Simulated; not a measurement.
According to DFT-r²SCAN with PAW potentials, AlN in the rock salt structure (Fm-3m) relaxes to a = 4.037 Å. Al has 6 nearest neighbours from 2.02 Å (octahedral); N has 6 nearest neighbours from 2.02 Å (octahedral). Against the elements it lies at -1.46 eV/atom, with no fitted shifts.

It is gapped at this level: 5.52 eV (indirect). The valence maximum lies at Γ and the conduction minimum at X (3 equivalent valleys). HSE06 on the same cell gives 6.09 eV. The electron mass is 0.34, 0.34, 0.57 mₑ (principal values).

The bulk modulus is 276 GPa. The relaxed-ion elastic constants in GPa are C11 = 469, C12 = 180, C44 = 339. The elastic constants imply a Debye temperature near 1240 K. Bader charges are Al +2.54, N -2.54 e.

This is a known high-pressure phase of the composition, computed here at zero pressure and temperature. The cell was relaxed with r²SCAN under the symmetry of its start; its stability against distortions is not shown here. The volume moved by -17 % from the start of the relaxation. The references are the lowest solids computed at this level, not always the standard phases (solids in place of the gases).

Potentials: the earlier of the program's two PAW sets. The files were generated under PBE; for other functionals the program regenerates the frozen cores, and for LDA and PBEsol the local potential too.
